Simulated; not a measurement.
## CmSb in the CsCl-type structure

Level of theory: DFT, r²SCAN, scalar-relativistic, collinear spin; plane waves to 500 eV with PAW datasets, Γ-centred 10×10×10 mesh, 0.05 eV Gaussian smearing; PAW files: the program's generated set soft_2.

```
Cm Sb
1.0
     3.83834    0.00000    0.00000
     0.00000    3.83834    0.00000
     0.00000    0.00000    3.83834
Cm Sb
1 1
Direct
  0.00000 0.00000 0.00000
  0.50000 0.50000 0.50000
```

This is a trial structure: such lanthanide and actinide compounds mostly take the rock-salt structure.

Magnetic state: ferromagnetic, site spin moments Cm 6.98; Sb -0.20 μB.

Which orbitals carry the states at the Fermi level, and how many states are there?

Within 0.1 eV of it: Cm 6d 59 %, Sb 5p 30 % (shares among the projected shells; no valence p shell of Cm is among them). The density of states at the Fermi level is about 1.2 states/eV per cell, averaged over 0.3 eV.

Density of states (tetrahedra, averaged over 0.4 eV; states/eV per cell of 2 atoms; energy in eV from the Fermi level; projections on Löwdin-orthogonalised atomic orbitals, summed over sites):

| E | total | Cm 5f up | Cm 5f down | Sb 5p | Cm 6d up | Cm 6d down |
| --- | --- | --- | --- | --- | --- | --- |
| -7.65 | 0.0 | 0.0 | 0.0 | 0.0 | 0.0 | 0.0 |
| -7.25 | 0.0 | 0.0 | 0.0 | 0.0 | 0.0 | 0.0 |
| -6.85 | 0.0 | 0.0 | 0.0 | 0.0 | 0.0 | 0.0 |
| -6.45 | 0.0 | 0.0 | 0.0 | 0.0 | 0.0 | 0.0 |
| -6.05 | 0.0 | 0.0 | 0.0 | 0.0 | 0.0 | 0.0 |
| -5.65 | 0.0 | 0.0 | 0.0 | 0.0 | 0.0 | 0.0 |
| -5.25 | 0.1 | 0.0 | 0.0 | 0.1 | 0.0 | 0.0 |
| -4.85 | 0.3 | 0.0 | 0.0 | 0.2 | 0.0 | 0.0 |
| -4.45 | 0.7 | 0.1 | 0.0 | 0.3 | 0.1 | 0.0 |
| -4.05 | 4.6 | 3.3 | 0.0 | 0.7 | 0.3 | 0.1 |
| -3.65 | 14.2 | 13.0 | 0.0 | 0.7 | 0.1 | 0.2 |
| -3.25 | 2.3 | 0.6 | 0.0 | 1.0 | 0.2 | 0.2 |
| -2.85 | 1.2 | 0.1 | 0.0 | 0.7 | 0.2 | 0.1 |
| -2.45 | 1.3 | 0.1 | 0.0 | 0.8 | 0.2 | 0.1 |
| -2.05 | 1.2 | 0.0 | 0.0 | 0.7 | 0.2 | 0.1 |
| -1.65 | 1.2 | 0.0 | 0.0 | 0.6 | 0.2 | 0.1 |
| -1.25 | 1.2 | 0.0 | 0.0 | 0.6 | 0.3 | 0.1 |
| -0.85 | 1.2 | 0.0 | 0.1 | 0.6 | 0.2 | 0.1 |
| -0.45 | 2.2 | 0.0 | 0.2 | 1.2 | 0.4 | 0.3 |
| -0.05 | 1.3 | 0.0 | 0.1 | 0.5 | 0.7 | 0.1 |
| 0.35 | 1.2 | 0.0 | 0.0 | 0.3 | 0.7 | 0.0 |
| 0.75 | 1.0 | 0.0 | 0.1 | 0.1 | 0.4 | 0.2 |
| 1.15 | 3.4 | 0.0 | 2.4 | 0.1 | 0.2 | 0.4 |
| 1.55 | 10.5 | 0.0 | 9.4 | 0.1 | 0.2 | 0.6 |
| 1.95 | 5.6 | 0.0 | 4.0 | 0.2 | 0.7 | 0.5 |
| 2.35 | 2.0 | 0.0 | 0.4 | 0.1 | 0.9 | 0.4 |
| 2.75 | 1.2 | 0.0 | 0.1 | 0.1 | 0.6 | 0.2 |
| 3.15 | 1.2 | 0.0 | 0.1 | 0.1 | 0.5 | 0.3 |
| 3.55 | 2.3 | 0.0 | 0.1 | 0.1 | 0.6 | 1.0 |
| 3.95 | 1.6 | 0.0 | 0.1 | 0.1 | 0.4 | 0.7 |
| 4.35 | 1.3 | 0.0 | 0.0 | 0.2 | 0.4 | 0.4 |
| 4.75 | 1.9 | 0.0 | 0.0 | 0.3 | 0.5 | 0.6 |
| 5.15 | 1.6 | 0.0 | 0.0 | 0.3 | 0.5 | 0.4 |
| 5.55 | 1.8 | 0.0 | 0.0 | 0.4 | 0.7 | 0.3 |
| 5.95 | 1.7 | 0.0 | 0.0 | 0.4 | 0.4 | 0.4 |

Formal charges Cm³⁺, Sb³⁻ leave Cm³⁺ with an open 5f⁷ shell. The run still finds no gap: within 0.1 eV of the Fermi level the projected states are 59 % Cm 6d, 30 % Sb 5p.

Hund's first rule gives Cm³⁺ with 7 f electrons 7 unpaired spins, a spin moment of 7 μB; the run has 6.98 μB on Cm (atomic spheres) and 7.17 f electrons on orthogonalised orbitals. The moment is close to the ion's, so in this run the shell is localised and nearly fully polarised.

Without a U the 5f levels of Cm lie too near the Fermi level, so their share of the states there, and what hangs on it, is overstated. Spin–orbit coupling, which matters for such heavy elements, is left out. The run wasn't fully tested for a lower electronic state. Site moments are of spin, integrated over atomic spheres. The moments were started parallel, and the real magnetic order may be another.

A run of the calculation behind this (2 atoms in its input, 2 SCF iterations) took 27 s of wall time on 2 threads (processor not recorded). The program was a development build.
